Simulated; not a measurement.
AlN:
```xyz
2
Lattice="0.0000 2.0226 2.0226 2.0226 0.0000 2.0226 2.0226 2.0226 0.0000" Properties=species:S:1:pos:R:3 pbc="T T T"
Al     2.0226     2.0226     2.0226
N      0.0000     0.0000     0.0000
```

Relaxed with PBEsol.

**Question.** Decompose the optical modes at the zone centre into irreducible representations, and say which are infrared and Raman allowed.

**Answer.** Point group m-3m: Γ_opt = T1u. Infrared: T1u. Raman: none.

**Question.** Assign frequencies (DFPT, the unnamed program at the PBEsol level (PAW); without the LO–TO term).

**Answer.** T1u 463 cm⁻¹.

Space group Fm-3m (rock salt). This is a known high-pressure phase of the composition, computed here at zero pressure and temperature. Symmetry was held in the PBEsol relaxation; phonons on a q-mesh show no instability.

Potentials: the later of the program's two PAW sets.
